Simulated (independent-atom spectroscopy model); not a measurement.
## X-ray reflectivity of W / TiN / Pd / Sn / SrTiO₃

Simulated: specular X-ray reflectivity by Parratt recursion with Névot-Croce roughness and Henke factors; no beam divergence or background; θ is the grazing angle of incidence, not 2θ. Photon energy 6930.3 eV; layers from the top.

| layer | density (g/cm³) | thickness (nm) | roughness of its top (nm) |
| --- | --- | --- | --- |
| W | 17.33 | 48.9 | 0.6 |
| TiN | 4.75 | 6.2 | 0.81 |
| Pd | 11.79 | 1.81 | 0.6 |
| Sn | 6.45 | 53.5 | 0.3 |
| SrTiO₃ | 5.12 | substrate | 0.17 |

(θ (°), log₁₀ R): (0.060, -0.01), (0.070, -0.01), (0.080, -0.01), (0.090, -0.01), (0.100, -0.02), (0.110, -0.02), (0.120, -0.02), (0.130, -0.02), (0.140, -0.02), (0.150, -0.02), (0.160, -0.03), (0.170, -0.03), (0.180, -0.03), (0.190, -0.03), (0.200, -0.03), (0.210, -0.03), (0.220, -0.04), (0.230, -0.04), (0.240, -0.04), (0.250, -0.04), (0.260, -0.04), (0.270, -0.05), (0.280, -0.05), (0.290, -0.05), (0.300, -0.05), (0.310, -0.06), (0.320, -0.06), (0.330, -0.06), (0.340, -0.06), (0.350, -0.07), (0.360, -0.07), (0.370, -0.07), (0.380, -0.07), (0.390, -0.08), (0.400, -0.08), (0.410, -0.09), (0.420, -0.09), (0.430, -0.09), (0.440, -0.10), (0.450, -0.10)

Away from its ends the grid shows no minima deeper than 0.02 in log₁₀ R, and log₁₀ R is -0.1 at 0.45°.
